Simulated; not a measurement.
Phonons of a relaxed structure of Na by density-functional perturbation theory (low response-accuracy setting, no LO–TO term) at Γ and zone-boundary points with q components 0 or ½ of the primitive reciprocal vectors. The numbers are results of r2SCAN (plane waves to 500 eV, PAW, scalar-relativistic), not measurements. Γ-centred k-mesh 12×12×12, Fermi–Dirac smearing 0.05 eV. The values are rounded to 5 cm⁻¹; in metals and narrow-gap cells they move by 10 % and more with mesh and smearing.

```
CELL_PARAMETERS angstrom
      0.00000     2.66473     2.66473
      2.66473     0.00000     2.66473
      2.66473     2.66473     0.00000
ATOMIC_POSITIONS crystal
  Na 0.00000 0.00000 0.00000
```

Space group Fm-3m (No. 225), fcc (Cu type).

```csv
q,wavenumbers (cm⁻¹; i marks imaginary)
Γ,0 (×3)
"L (½, 0, 0)","55 (×2), 135"
"X (½, ½, 0)","100 (×2), 135"
```

No instability shows at these points (nothing beyond 15i cm⁻¹, the threshold used here). Other wavevectors were not sampled, so this does not prove stability.

No spin polarisation in the result.

The relaxed structure has the type that Na is known to take under pressure; here it was relaxed at zero pressure, from a generated start.
